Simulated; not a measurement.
An input:

Input:
```yaml
crystal:
  lattice:
    - [3.8509136194, 0.0, 0.0]
    - [-1.9254568097, 3.3349890222, 0.0]
    - [0.0, 0.0, 4.6459086846]
  atoms:
    - { symbol: Hf, position: [0.3333333333, 0.6666666667, 0.9428561468] }
    - { symbol: Hf, position: [0.6666666667, 0.3333333333, 0.4428561468] }
    - { symbol: C, position: [0.3333333333, 0.6666666667, 0.4321438532] }
    - { symbol: C, position: [0.6666666667, 0.3333333333, 0.9321438532] }
kpoints:
  mp_grid: { grid: [12, 12, 9] }
basis: { xc_grid: 2 }
hamiltonian:
  xc: pbe
  pseudopotentials: { kind: paw }
scf:
  occupations: { method: gaussian, width: 0.05 }
relax:
  f_tol: 0.01
  max_steps: 60
  cell: { stress_tol: 0.015 }
output: { eigenvalues: true }
```

**Question.** How many symmetry operations and irreducible k-points will the run report?

**Answer.** 12 operations, 95 of 1296 k-points.

**Question.** With a cutoff of 420 eV, how many plane waves at Γ?

**Answer.** 1155.

It took very roughly 3 core-minutes on shared server cores.

Space group of the start P6_3mc: its Hf–C layers are slightly buckled, and flat ones would give P6_3/mmc. The start of the workflow was typed in or built on a structure type; the Crystallography Open Database copy checked does not list it. It is not the phase usual at ambient conditions (space group No. 225). The PBE relaxation made the layers almost flat, so the relaxed cell is P6_3/mmc in all but name; its stability against distortions is not shown here. The run is not spin-polarised. Spin–orbit coupling is left out wherever it is not named.

Potentials: the later of the program's two PAW sets.

The program is a plane-wave DFT code.
